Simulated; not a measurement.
A run. Input:

Input:
```yaml
crystal:
  lattice:
    - [0.0, 3.2064120854, 3.2064120854]
    - [3.2064120854, 0.0, 3.2064120854]
    - [3.2064120854, 3.2064120854, 0.0]
  atoms:
    - { symbol: Sn, position: [0.0, 0.0, 0.0] }
    - { symbol: Te, position: [0.5, 0.5, 0.5] }
kpoints:
  mp_grid: { grid: [11, 11, 11] }
basis: { xc_grid: 2 }
hamiltonian:
  xc: pbe
  pseudopotentials: { kind: paw }
scf:
  occupations: { method: gaussian, width: 0.05 }
relax:
  f_tol: 0.01
  max_steps: 60
  cell: { stress_tol: 0.008 }
output: { eigenvalues: true }
```

Output (shortened):

```
Pseudopotential: Sn, paw, valence charge 14
Pseudopotential: Te, paw, valence charge 16
Functional definition: PBE
Crystal: 2 atoms, lattice volume = 65.931 Å³
Basis set: ecut = 420 eV, 1243 PW (Γ), exchange–correlation on 64×64×64 points (8 copies of the dense FFT grid, shifted against one another)
Bands: 19, of which v1, the nominal top of the filled ones, is band 15 counted from 1 (14 counted from 0)
Symmetry: 48 space group operations
Space group: Fm-3m (ITA 225), of the structure as read, at distance tolerance 4.0e-5 Å
k-points: 56 of 1331
SCF iter   1: F=—  HF=-13004.748763 eV  |F-HF|=—  |Δ(HF+E_count)|=         —  Δρ=5.19e-4  dr2=1.15e-4  ethr=1.77e-3  ⟨swp⟩=6.2  Hψ=5527  notcnv=0
preconditioner: auto → none
SCF iter   2: F=—  HF=-13004.747230 eV  |F-HF|=—  |Δ(HF+E_count)|=   1.53e-3  Δρ=3.87e-4  dr2=6.81e-5  ethr=3.84e-7  ⟨swp⟩=3.0  Hψ=2848  notcnv=0
SCF iter   3: F=—  HF=-13004.747229 eV  |F-HF|=—  |Δ(HF+E_count)|=   1.59e-6  Δρ=2.15e-4  dr2=1.67e-5  ethr=2.27e-7  ⟨swp⟩=2.7  Hψ=1976  notcnv=0
SCF iter   4: F=—  HF=-13004.747260 eV  |F-HF|=—  |Δ(HF+E_count)|=   3.18e-5  Δρ=8.19e-5  dr2=4.06e-6  ethr=5.56e-8  ⟨swp⟩=2.0  Hψ=1904  notcnv=0
SCF iter   5: F=—  HF=-13004.747259 eV  |F-HF|=—  |Δ(HF+E_count)|=   1.23e-6  Δρ=5.82e-5  dr2=2.12e-6  ethr=1.35e-8  ⟨swp⟩=2.0  Hψ=1544  notcnv=0
SCF iter   6: F=—  HF=-13004.747258 eV  |F-HF|=—  |Δ(HF+E_count)|=   1.45e-6  Δρ=1.94e-5  dr2=2.21e-7  ethr=7.06e-9  ⟨swp⟩=2.0  Hψ=1895  notcnv=0
SCF iter   7: F=-13004.747257 eV  HF=-13004.747258 eV  |F-HF|=4.53e-8  |Δ(HF+E_count)|=   1.56e-7  Δρ=6.98e-6  dr2=2.88e-8  ethr=3.33e-10  ⟨swp⟩=5.7  Hψ=4631  notcnv=0
SCF 1 converged in 7 iterations: F = -13004.747257 eV  dr2 = 2.88e-8
relax step   1: F+E_penalty+E_count = -13004.74725749 eV  Δ(F+E_penalty+E_count) = +0.000e0 eV  max|allowed force component| = 0.0 eV/Å  Δτ_max = 0.0000 Å  P = -0.064 GPa  Ω = 65.931 Å³  (7 SCF iters, dr2 threshold 1.00e-7 eV, accepted)
Crystal: 2 atoms, lattice volume = 65.806 Å³
iter 1 solved again at ethr=2.50e-8 eV; its pass at ethr=3.10e-3 eV (dr2=7.49e-6 eV) is discarded
SCF iter   1: F=—  HF=-13004.747297 eV  |F-HF|=—  |Δ(HF+E_count)|=         —  Δρ=4.99e-5  dr2=3.84e-6  ethr=2.50e-8  ⟨swp⟩=3.0  Hψ=6693  notcnv=0
preconditioner: auto → none
SCF iter   2: F=—  HF=-13004.747297 eV  |F-HF|=—  |Δ(HF+E_count)|=   6.59e-8  Δρ=1.79e-5  dr2=4.38e-7  ethr=1.28e-8  ⟨swp⟩=2.0  Hψ=1300  notcnv=0
SCF iter   3: F=—  HF=-13004.747297 eV  |F-HF|=—  |Δ(HF+E_count)|=   6.41e-8  Δρ=8.79e-6  dr2=6.80e-8  ethr=1.46e-9  ⟨swp⟩=2.1  Hψ=1306  notcnv=0
SCF iter   4: F=-13004.747297 eV  HF=-13004.747297 eV  |F-HF|=2.40e-10  |Δ(HF+E_count)|=   2.13e-8  Δρ=2.49e-6  dr2=4.55e-9  ethr=3.40e-11  ⟨swp⟩=3.0  Hψ=4284  notcnv=0
SCF 2 converged in 4 iterations: F = -13004.747297 eV  dr2 = 4.55e-9
relax step   2: F+E_penalty+E_count = -13004.74729737 eV  Δ(F+E_penalty+E_count) = -3.988e-5 eV  max|allowed force component| = 0.0 eV/Å  Δτ_max = 0.0000 Å  P = +0.013 GPa  Ω = 65.806 Å³  energy of the carried Pulay correction = +1.985e-5 eV  (4 SCF iters, …
Crystal: 2 atoms, lattice volume = 65.826 Å³
iter 1 solved again at ethr=5.11e-10 eV; its pass at ethr=3.10e-3 eV (dr2=1.53e-7 eV) is discarded
SCF iter   1: F=—  HF=-13004.747294 eV  |F-HF|=—  |Δ(HF+E_count)|=         —  Δρ=7.21e-6  dr2=8.25e-8  ethr=5.11e-10  ⟨swp⟩=3.0  Hψ=6714  notcnv=0
preconditioner: auto → none
SCF iter   2: F=—  HF=-13004.747295 eV  |F-HF|=—  |Δ(HF+E_count)|=   9.20e-7  Δρ=2.39e-6  dr2=7.87e-9  ethr=2.75e-10  ⟨swp⟩=2.0  Hψ=1314  notcnv=0
SCF iter   3: F=—  HF=-13004.747295 eV  |F-HF|=—  |Δ(HF+E_count)|=   2.25e-9  Δρ=1.00e-6  dr2=8.39e-10  ethr=2.62e-11  ⟨swp⟩=2.1  Hψ=1376  notcnv=0
SCF iter   4: F=-13004.747295 eV  HF=-13004.747295 eV  |F-HF|=1.82e-12  |Δ(HF+E_count)|=  5.64e-11  Δρ=2.05e-7  dr2=2.58e-11  ethr=1.33e-12  ⟨swp⟩=4.4  Hψ=3558  notcnv=0
SCF 3 converged in 4 iterations: F = -13004.747295 eV  dr2 = 2.58e-11
relax step   3: F+E_penalty+E_count = -13004.74729491 eV  Δ(F+E_penalty+E_count) = +2.461e-6 eV  max|allowed force component| = 0.0 eV/Å  Δτ_max = 0.0000 Å  P =  0.000 GPa  Ω = 65.826 Å³  energy of the carried Pulay correction = +1.658e-5 eV  (4 SCF iters, …
Crystal: 2 atoms, lattice volume = 65.826 Å³
iter 1 solved again at ethr=1.70e-7 eV; its pass at ethr=3.10e-3 eV (dr2=5.10e-5 eV) is discarded
SCF iter   1: F=—  HF=-13004.747281 eV  |F-HF|=—  |Δ(HF+E_count)|=         —  Δρ=1.06e-6  dr2=1.56e-10  ethr=1.70e-7  ⟨swp⟩=3.2  Hψ=8530  notcnv=0
preconditioner: auto → none
SCF iter   2: F=—  HF=-13004.747283 eV  |F-HF|=—  |Δ(HF+E_count)|=   1.90e-6  Δρ=5.66e-7  dr2=1.34e-10  ethr=5.21e-13 (applied; sched 1.00e-12)  ⟨swp⟩=4.4  Hψ=3064  notcnv=0
SCF iter   3: F=—  HF=-13004.747283 eV  |F-HF|=—  |Δ(HF+E_count)|=    0.00e0  Δρ=2.95e-7  dr2=1.70e-11  ethr=4.46e-13 (applied; sched 1.00e-12)  ⟨swp⟩=2.0  Hψ=1904  notcnv=0
SCF iter   4: F=—  HF=-13004.747283 eV  |F-HF|=—  |Δ(HF+E_count)|=  2.91e-11  Δρ=8.00e-8  dr2=3.87e-12  ethr=5.68e-14 (applied; sched 1.00e-12)  ⟨swp⟩=2.0  Hψ=1904  notcnv=0
SCF iter   5: F=—  HF=-13004.747283 eV  |F-HF|=—  |Δ(HF+E_count)|=  3.64e-12  Δρ=3.15e-8  dr2=6.98e-13  ethr=1.29e-14 (applied; sched 1.00e-12)  ⟨swp⟩=2.2  Hψ=1907  notcnv=0
SCF iter   6: F=-13004.747283 eV  HF=-13004.747283 eV  |F-HF|=0.00e0  |Δ(HF+E_count)|=    0.00e0  Δρ=1.27e-8  dr2=8.56e-14  ethr=1.00e-12  ⟨swp⟩=5.3  Hψ=3883  notcnv=0
SCF 4 converged in 6 iterations: F = -13004.747283 eV  dr2 = 8.56e-14
relax step   4: F+E_penalty+E_count = -13004.74728294 eV  Δ(F+E_penalty+E_count) = +1.196e-5 eV  max|allowed force component| = 0.0 eV/Å  Δτ_max = 0.0000 Å  P = +0.000 GPa  Ω = 65.826 Å³  stress off target by 2.90e-5 GPa  SCF on the basis re-selected at this …
basis re-selected at this cell: Δ(F+E_penalty+E_count) = +1.196e-5 eV, ΔP = +0.000 GPa vs the last step
the relaxation is at rest under the 48 symmetry operations that the run kept from its start: a minimum is not shown …
SCF converged after 6 iterations
Stability not checked: this state was not tested for a lower state beside it, because too few of the mixer's solves of this state at the end of the SCF gave a …
Free energy (F): -13004.747283 eV
Harris-Foulkes:  -13004.747283 eV  (|F-HF|=0.00e0)
Internal energy: -13004.747283 eV  (E = F + TS)
E sigma→0 (E₀):  -13004.747283 eV
Fermi energy:    8.964220 eV
--- Per-component energies (eV) ---
  E_band       = -372.754278
  E_kinetic    = 364.914075
  E_local      = -2230.876986  (includes V_loc(G=0)·N_el)
  E_nonlocal   = -343.133096
  E_hartree    = 1383.272810
  E_xc         = -507.211486
  E_vxc        = -200.226825  (∫ρ·V_xc dr)
  E_paw        = -8795.398318  (= ΣΔE_a)
  E_vpaw       = -729.976868  (= ΣTr[D̂ρ^β])
  E_aug_tail   = -0.000204  (compensation charges beyond the density's cutoff)
  E_ewald      = -2876.314078
  E_smearing   =  0.000000  (= −TS)
  E_closure    = 0.000000  (closes the sum)
  Σ components = -13004.747283   (vs F -13004.747283, Δ=0.00e0)
  [band-id]    e_kinetic+e_local+e_nonlocal+2·e_hartree+e_vxc+e_vpaw+e_augmentation_tail = -372.754284   (vs E_band -372.754278, Δ=-6.39e-6)
--- Forces (eV/Å), atoms counted from 1 ---
  atom   1  Sn     0.00000000     0.00000000     0.00000000
  atom   2  Te     0.00000000     0.00000000     0.00000000
  max |Σ_I F_I| component: 0.0 eV/Å
--- Stress (GPa, compression-positive) ---
        0.000029       0.000000       0.000000
        0.000000       0.000029       0.000000
        0.000000       0.000000       0.000029
  P = ⅓ Tr σ = 0.0000 GPa (0.000 kbar)
--- Band table (eV; the first three rows and the last of 56) ---
  k-point 0: bands = ["-27.9941", "-27.9941", "-27.9912", "-27.9912", "-27.9912", "-12.9581", "-12.9581", "-12.9559", "-12.9559", "-12.9559", "-3.5062", "4.0598", "6.9253", "6.9253", "6.9253", "12.1744", "12.1744", "12.1744", "13.7963"]
  k-point 1: bands = ["-27.9941", "-27.9941", "-27.9912", "-27.9911", "-27.9911", "-12.9584", "-12.9584", "-12.9559", "-12.9556", "-12.9556", "-3.4416", "3.7260", "6.9371", "6.9371", "7.1594", "11.8102", "11.8102", "11.8165", "13.7383"]
  k-point 2: bands = ["-27.9941", "-27.9941", "-27.9911", "-27.9910", "-27.9910", "-12.9594", "-12.9594", "-12.9556", "-12.9544", "-12.9544", "-3.2541", "2.9809", "6.9769", "6.9769", "7.6164", "11.0786", "11.0786", "11.0900", "13.8185"]
  k-point 55: bands = ["-27.9942", "-27.9938", "-27.9909", "-27.9907", "-27.9902", "-12.9673", "-12.9585", "-12.9540", "-12.9525", "-12.9477", "-2.0312", "1.6803", "4.3301", "4.6907", "7.9601", "9.9135", "13.2262", "13.7486", "14.3980"]
--- Relaxed structure (3 steps of the walk, 3 accepted, 1 SCFs on fresh bases) ---
  F+E_penalty+E_count = -13004.74728294 eV   max|allowed force component| = 0.0 eV/Å   (the final SCF, on the basis selected at the relaxed cell)
  cell:  # Å, volume = 65.8264 Å³
    - [0.0, 3.204720197670704, 3.204720197670704]
    - [3.204720197670704, 0.0, 3.204720197670704]
    - [3.204720197670704, 3.204720197670704, 0.0]
  atoms:
    - { symbol: Sn, position: [0.0, 0.0, 0.0] }
    - { symbol: Te, position: [0.5, 0.5, 0.5] }
```

Cost: roughly 19 core-seconds on shared cores.

The cell was relaxed with PBE under the symmetry of its start. Spin–orbit coupling is left out wherever it is not named.

Potentials: the later of the program's two PAW sets.

The program is a plane-wave DFT code.
